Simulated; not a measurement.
MnCuO2:
```yaml
crystal:
  lattice:
    - [2.79869, 1.44493, 0.00000]
    - [-2.79869, 1.44493, 0.00000]
    - [-1.39911, 0.00000, 5.69174]
  atoms:
    - { symbol: Mn, position: [0.00000, 0.00000, 0.00000] }
    - { symbol: Cu, position: [0.50000, 0.50000, 0.50000] }
    - { symbol: O, position: [0.59390, 0.40610, 0.82008] }
    - { symbol: O, position: [0.40610, 0.59390, 0.17992] }
```

Relaxed with r²SCAN. Special points in fractions of this cell's reciprocal vectors: Γ (0.000, 0.000, 0.000); C (0.321, 0.321, 0.000); C2 (-0.321, 0.679, 0.000); Y2 (-0.500, 0.500, 0.000); M2 (-0.500, 0.500, 0.500); D (-0.305, 0.695, 0.500); D2 (0.305, 0.305, 0.500); A (0.000, 0.000, 0.500); L2 (0.000, 0.500, 0.500); V2 (0.000, 0.500, 0.000).

List the band energies nearest the valence-band maximum at these points for r²SCAN (plane waves, PAW).

In eV from the valence-band maximum; about four levels below and three above (degenerate sets whole), none deeper than 8.9 eV; … stands for higher levels left out; points with the same levels are listed once.

```csv
k,below,above
Γ ↑,-2.49 -2.22 -2.19 0.00,1.64 2.03 …
C ↑,-2.12 -1.91 -1.20 -0.45,0.74 4.88 …
Y2 ↑,-2.01 -1.85 -1.57 -0.52,1.59 2.60 …
M2 ↑,-1.85 -1.60 -1.04 -0.95,1.24 2.60 …
D ↑,-2.19 -1.83 -0.87 -0.76,0.87 4.49 …
A ↑,-2.21 -1.40 -1.37 -0.53,1.32 3.42 …
L2 ↑,-1.98 -1.82 -1.19 -0.14,1.02 3.08 …
V2 ↑,-1.82 -1.72 -0.78 -0.72,0.83 3.06 …
Γ ↓,-2.54 -2.22 -2.05 -2.01,1.09 1.70 1.86
C ↓,-2.21 -1.87 -1.86 -0.78,1.65 2.28 2.32
Y2 ↓,-2.09 -2.03 -1.86 -1.13,1.51 2.34 2.51
M2 ↓,-1.87 -1.86 -1.64 -0.93,1.11 2.33 2.50
D ↓,-2.16 -2.14 -1.86 -0.87,1.68 2.31 2.34
A ↓,-2.54 -2.22 -1.43 -1.29,1.47 1.69 2.15
L2 ↓,-2.24 -1.89 -1.83 -0.90,1.46 2.25 2.41
V2 ↓,-1.91 -1.83 -1.67 -0.68,1.00 2.24 2.40
```

Space group C2/m. The workflow started from a Materials Project entry (that database holds measured and hypothetical structures alike); the Crystallography Open Database copy checked does not list it. Whether it is the stable phase at ambient conditions was not checked. The cell was relaxed with r²SCAN under the symmetry of its start; its stability against distortions is not shown here. The run started spin-polarised. Spin order of the final state: ferromagnetic (4 μB per cell), the only order run, not a proven ground state. Other orbital occupations within this spin state were not tried. No Hubbard U is applied.

Potentials: the later of the program's two PAW sets.
